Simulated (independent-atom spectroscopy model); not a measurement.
**Electron backscattering and penetration of CsCoF₃**

Material: CsCoF₃, density 4.95 g/cm³ (from a cell in the Crystallography Open Database). Simulated by single-scattering Monte Carlo in a thick homogeneous target (6000 tracks per energy, so values carry statistical noise): Dirac partial-wave elastic cross sections of free atoms and continuous slowing down by the Joy-Luo formula, without straggling or secondary electrons. Tracks are followed down to 3 % of the beam energy or 100 eV, whichever is larger.

Beam tilt 0° from the normal.

```tsv
beam (keV)	backscatter coefficient	mean exit energy / beam energy	depth holding 99 % of tracks (nm)	median deposition depth (nm)	radius holding 90 % of exits (nm)
3	0.30	0.69	97	30	49
15	0.31	0.70	1200	370	650
20	0.31	0.69	1900	580	1100
```

Run: 1.2 s of CPU time on 1 thread of Intel(R) Xeon(R) Processor @ 2.60GHz (shared host), peak memory 0.87 GiB.
